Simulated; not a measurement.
BaS (rock salt, space group No. 225) under volume change, DFT-LDA with PAW potentials, scaled uniformly.

| V (Å³/atom) | E − E(relaxed) (meV/atom) | P (GPa) | gap on the k-mesh (eV) |
|---|---|---|---|
| 28.059 | 47.0 | 5.92 | 1.70 |
| 28.984 | 19.7 | 3.61 | 1.79 |
| 29.909 | ? | ? | ? |
| 30.834 | 0.0 | 0.00 | 1.91 |
| 31.759 | 4.2 | -1.41 | 1.97 |
| 32.684 | ? | ? | ? |
| 33.609 | 33.9 | -3.61 | 2.05 |

Question: What belongs in the gaps?

Answer: 
- 32.684, E − E(relaxed) (meV/atom): 15.9
- 32.684, P (GPa): -2.60
- 32.684, gap on the k-mesh (eV): 2.01
- 29.909, E − E(relaxed) (meV/atom): 4.6
- 29.909, P (GPa): 1.65
- 29.909, gap on the k-mesh (eV): 1.86

Question: What does a third-order Birch–Murnaghan fit give for V₀, B₀ and B′?

Answer: V₀ = 30.83 Å³/atom, B₀ = 50.8 GPa, B′ = 4.5.

Question: How does the gap respond to pressure near equilibrium?

Answer: dE_g/d ln V ≈ 1.9 eV, so dE_g/dP = −(dE_g/d ln V)/B₀ ≈ -37 meV/GPa (for the gap sampled on this mesh).

Space group Fm-3m (rock salt). The LDA relaxation kept the symmetry of its start; phonons on a q-mesh show no instability. Spin–orbit coupling is left out wherever it is not named.

Potentials: the later of the program's two PAW sets.
